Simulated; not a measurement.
The slice is one period of a (1 -1 0 0) plane through atoms; its size isn't given.

These are PBEsol (plane waves to 420 eV, PAW, scalar-relativistic) values and carry that method's errors. Near the nuclei the fields are pseudised (PAW); where an atom keeps semicore shells as valence, they peak there.

```
|9988665544332211111111223344556688|
|7766554433222211000011222233445566|
|5555444433221100000000112233444455|
|4444443322221100000000112222334444|
|3333332222110000000000001122223333|
|3333222211110000000000001111222233|
|3322221111110000000000001111112222|
|5544332211111100000000111111223344|
|7777552211111111111111111111225577|
|9988663322112222222222221122336688|
|9988663322222222222222222222336688|
|8877553322222222333322222222335577|
|6655332222222233333333222222223355|
|2222222222222233333333222222222222|
|1111111122222233333333222222111111|
|0000111111222222222222222211111100|
|0000000011112222222222221111000000|
|0000000000111111111111111100000000|
|0000000000001111111111110000000000|
|0000000000000011111111000000000000|
|1111111100000000000000000000111111|
|2222221111111100000000111111112222|
|3333222222111111000011111122222233|
|4444333322221111111111112222333344|
|5555444433222211111111222233444455|
|7766554433332211111111223333445566|
|9988665544332211111111223344556688|
|9999775544332211111111223344557799|
```
Scale: ten equal steps from -1.66 (start of '0') to 1.66 (end of '9'), in the order '0123456789'. Values: log₁₀ of the valence density in e/Å³. The map has 17 points along u (two characters each, u = 0 at the left) and 28 along v (v = 0 in the bottom row). The scale is logarithmic, as a density can span decades between atoms and voids.

```
|xx#@@%#-..-#%@@#x|
|x#%@%%+:  :+%%@%#|
|@@@@%#=.  .=#%@@@|
|@@@@%+:    :+%@@@|
|@@@%*-.    .-*%@@|
|***+-.      .-+**|
|   ..        ..  |
|-:   ...::...   :|
|xx-  .-====-.  -x|
|xx=. -******- .=x|
|xx=. =#%%%%#= .=x|
|xx= .*%%%%%%*. =x|
|==. :#%%%%%%#: .=|
|    +#%%%%%%#+   |
|   :+##%%%%##+:  |
|  .:=*######*=:. |
|   .:=**##**=:.  |
|    .:=+**+=:.   |
|     .:-==-:.    |
|      ..::..     |
|:::.    ..    .::|
|**+=-..    ..-=+*|
|%%%#*=:    :=*#%%|
|%%%%%#=.  .=#%%%%|
|%%@@@%*:  :*%@@@%|
|x#%@@@#:  :#@@@%#|
|xx#@@@#-..-#@@@#x|
|xxx@@@#-..-#@@@xx|
```
Scale: ten equal steps from 0.02 (start of ' ') to 0.85 (end of '@'), in the order ' .:-=+*#%@'. Values: electron localisation function (ELF). The map has 17 points along u (one character each, u = 0 at the left) and 28 along v (v = 0 in the bottom row). Points within 0.5 Å of a nucleus are blanked (x), as the pseudised field means little there.

Task: Which relaxed crystal do these maps come from?
A. ZnS (wurtzite)
B. CdSe (wurtzite)
C. MgSe (wurtzite)

Result: C, MgSe (wurtzite). Atoms on the slice: Mg at (0.00, 0.62); Se at (0.00, 0.00)

All were relaxed with their symmetry unable to fall. This structure of MgSe comes from the Materials Project and wasn't matched to a measured cell, so whether it has been observed is unchecked; the measured ambient cells at hand have space group No. 225.
